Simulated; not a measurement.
AlN:
Space group P6₃/mmc (No. 194); a = b = 3.3016 Å, c = 4.1410 Å, α = β = 90.00°, γ = 120.00°

| atom | site | symmetry | x | y | z |
|---|---|---|---|---|---|
| Al | 2d | -6m2 | 0.6667 | 0.3333 | 0.2500 |
| N | 2c | -6m2 | 0.3333 | 0.6667 | 0.2500 |

Relaxed at zero pressure with the unnamed program at the PBEsol level (PAW).

Q: The volume is lowered by 3 % and shape and atoms relax at that volume. What pressure results, and how do the axes share the change?

A: 6.9 GPa; a -0.9 %, b -0.9 %, c -1.3 %; the energy rises by 6 meV/atom.

Q: The gap sampled on the k-mesh is 3.32 eV before. And after?

A: 3.55 eV.

Q: Give the new structure.

A: 
Space group P6₃/mmc (No. 194); a = b = 3.273 Å, c = 4.087 Å, α = β = 90.00°, γ = 120.00°

```json
[
 {"atom": "Al", "site": "2d", "symmetry": "-6m2", "x": "0.6667", "y": "0.3333", "z": "0.2500"},
 {"atom": "N", "site": "2c", "symmetry": "-6m2", "x": "0.3333", "y": "0.6667", "z": "0.2500"}
]
```

The phase is kept; no other phase was compared at this pressure.

Space group P6_3/mmc. The first step of the workflow began from a Materials Project structure, measured or hypothetical; the Crystallography Open Database copy checked does not list it. It is not the phase usual at ambient conditions (wurtzite, space group No. 186). Symmetry was held in the PBEsol relaxation; its stability against distortions is not shown here.

Potentials: the later of the program's two PAW sets.
